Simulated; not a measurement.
An input:

Input:
```yaml
crystal:
  lattice:
    - [3.9341123775, 0.0, 0.0]
    - [-1.9670561887, 3.4070412603, 0.0]
    - [0.0, 0.0, 6.5229898551]
  atoms:
    - { symbol: Zn, position: [0.0, 0.0, 0.9992459086] }
    - { symbol: Cd, position: [0.3333333333, 0.6666666667, 0.5069716928] }
    - { symbol: S, position: [0.3333333333, 0.6666666667, 0.8917338574] }
    - { symbol: S, position: [0.0, 0.0, 0.3540385412] }
kpoints:
  mp_grid: { grid: [8, 8, 5] }
  band_path:
    path:
      - [[0.0, 0.0, 0.0], [0.5, 0.0, 0.0], [0.3333333333, 0.3333333333, 0.0], [0.0, 0.0, 0.0], [0.0, 0.0, 0.5], [0.5, 0.0, 0.5], [0.3333333333, 0.3333333333, 0.5], [0.0, 0.0, 0.5]]  # Γ-M-K-Γ-A-L-H-A
      - [[0.5, 0.0, 0.5], [0.5, 0.0, 0.0]]  # L-M
      - [[0.3333333333, 0.3333333333, 0.5], [0.3333333333, 0.3333333333, 0.0]]  # H-K
      - [VBM, CBM]
    npoints: 12
basis: { xc_grid: 2 }
hamiltonian:
  xc: pbesol
  pseudopotentials: { kind: paw }
scf:
  n_extra_bands: 8
  convergence: { dr2_threshold: 0.0000000001 }
  occupations: { method: fixed }
checkpoint: { write: static.run }
output:
  forces: true
  stress: true
  eigenvalues: true
  cutoff_correction: 700 eV
  dos:
    e_range: [-15.0, 12.0]
    de: 0.05
    nscf_kmesh: { grid: [12, 12, 7] }
    projected: { site_lists: { cell: [Cd, S, Zn] } }
```

Q: How many symmetry operations and irreducible k-points will the run report?

A: 6 operations, 40 of 320 k-points.

Q: With a cutoff of 420 eV, how many plane waves at Γ?

A: 1761.

It took about 25 core-seconds (a rough figure) on shared server cores.

Space group P3m1. The workflow started from a Materials Project entry (that database holds measured and hypothetical structures alike); the Crystallography Open Database copy checked does not list it. Whether it is the stable phase at ambient conditions was not checked. Symmetry was held in the PBEsol relaxation; of distortions, only those at the zone centre were tested.

Potentials: the later of the program's two PAW sets.

The program is a plane-wave DFT code.
